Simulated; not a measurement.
An input:

Input:
```yaml
crystal:
  lattice:
    - [3.1541206017, 0.0, 0.0]
    - [-1.5770603008, 2.7315485676, 0.0]
    - [0.0, 0.0, 12.1348441043]
  atoms:
    - { symbol: W, position: [0.3333333333, 0.6666666667, 0.25] }
    - { symbol: W, position: [0.6666666667, 0.3333333333, 0.75] }
    - { symbol: S, position: [0.3333333333, 0.6666666667, 0.6202229144] }
    - { symbol: S, position: [0.6666666667, 0.3333333333, 0.3797770856] }
    - { symbol: S, position: [0.6666666667, 0.3333333333, 0.1202229144] }
    - { symbol: S, position: [0.3333333333, 0.6666666667, 0.8797770856] }
kpoints:
  mp_grid: { grid: [10, 10, 3] }
  band_path:
    path:
      - [[0.0, 0.0, 0.0], [0.5, 0.0, 0.0], [0.3333333333, 0.3333333333, 0.0], [0.0, 0.0, 0.0], [0.0, 0.0, 0.5], [0.5, 0.0, 0.5], [0.3333333333, 0.3333333333, 0.5], [0.0, 0.0, 0.5]]  # Γ-M-K-Γ-A-L-H-A
      - [[0.5, 0.0, 0.5], [0.5, 0.0, 0.0]]  # L-M
      - [[0.3333333333, 0.3333333333, 0.5], [0.3333333333, 0.3333333333, 0.0]]  # H-K
      - [VBM, CBM]
    npoints: 12
basis: { xc_grid: 2 }
hamiltonian:
  xc: pbe
  dispersion: d3bj
  pseudopotentials: { paw: { folder: ./paw }, kind: paw }
scf:
  n_extra_bands: 12
  convergence: { dr2_threshold: 0.0000000001 }
  occupations: { method: fixed }
checkpoint: { write: static.run }
output:
  forces: true
  stress: true
  eigenvalues: true
  cutoff_correction: 700 eV
  dos:
    e_range: [-15.0, 12.0]
    de: 0.05
    nscf_kmesh: { grid: [15, 15, 4] }
    projected: { site_lists: { cell: [S, W] } }
```

How many symmetry operations and irreducible k-points will the run report?

24 operations, 28 of 300 k-points.

With a cutoff of 420 eV, how many plane waves at Γ?

2033.

It took about 23 core-seconds (a rough figure) on shared server cores.

Space group P6_3/mmc. Symmetry was held in the PBE+D3(BJ) relaxation. No spin polarisation was allowed. Scalar-relativistic: spin–orbit coupling is off unless named, which matters more the heavier the elements.

Potentials: the earlier of the program's two PAW sets.

The program is a plane-wave DFT code.
